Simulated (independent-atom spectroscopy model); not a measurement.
Calculated for a thin film: kinematic factor at the mean atomic weight, Rutherford cross section in the laboratory frame with L'Ecuyer screening, area = atoms × cross section. Energy loss, isotope splitting and nuclear resonances are left out, resolution is ideal, and atoms about as light as the ion give no peak. Conditions: 1.5 MeV ⁴He ions, scattering angle 165°.

Q: Which composition gives this spectrum?

| energy (keV) | relative intensity |
| --- | --- |
| 853 | 1.4 |
| 1325 | 100.0 |
| 1341 | 95.7 |

In this model the signal per atom, relative to the largest, is 0.0568 for the peak at 853, 0.836 for the peak at 1325, 1.00 for the peak at 1341.

A. CeSiI
B. Ce₄SiI₅
C. Ce₂Si₂I₃
D. Ce₃SiI₃

A: B. Assignments: 853 Si, 1325 I, 1341 Ce. Intensity over signal per atom gives Si 1.4/0.0568 ≈ 24, I 100.0/0.836 ≈ 120, Ce 95.7/1.00 ≈ 96, in the ratio 1 : 5 : 4.
